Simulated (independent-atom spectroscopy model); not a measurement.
**X-ray reflectivity of CoSi₂ / MgO**

Simulated: specular X-ray reflectivity by Parratt recursion with Névot-Croce roughness and Henke factors; no beam divergence or background; θ is the grazing angle of incidence, not 2θ. Photon energy 17479.3 eV; layers from the top.

```
layer  density (g/cm³)  thickness (nm)  roughness of its top (nm)
CoSi₂             4.37            1.81                       0.18
  MgO             3.58       substrate                       0.55
```

```
θ (°)  log₁₀ R
  0.1    -0.01
 0.15    -1.03
  0.2    -1.74
 0.25    -2.17
  0.3    -2.49
 0.35    -2.75
  0.4    -2.98
 0.45    -3.18
  0.5    -3.36
 0.55    -3.54
  0.6    -3.71
 0.65    -3.87
  0.7    -4.02
 0.75    -4.17
  0.8    -4.31
 0.85    -4.45
  0.9    -4.58
 0.95    -4.70
    1    -4.81
 1.05    -4.91
  1.1    -5.00
 1.15    -5.09
  1.2    -5.18
 1.25    -5.26
  1.3    -5.34
 1.35    -5.42
  1.4    -5.50
 1.45    -5.58
  1.5    -5.65
 1.55    -5.73
  1.6    -5.81
 1.65    -5.88
  1.7    -5.96
 1.75    -6.03
  1.8    -6.11
 1.85    -6.18
  1.9    -6.25
 1.95    -6.32
    2    -6.39
 2.05    -6.46
```

The reflectivity stays below one half from 0.15° on. Away from its ends the grid shows no minima deeper than 0.02 in log₁₀ R, and log₁₀ R is -6.5 at 2.05°.
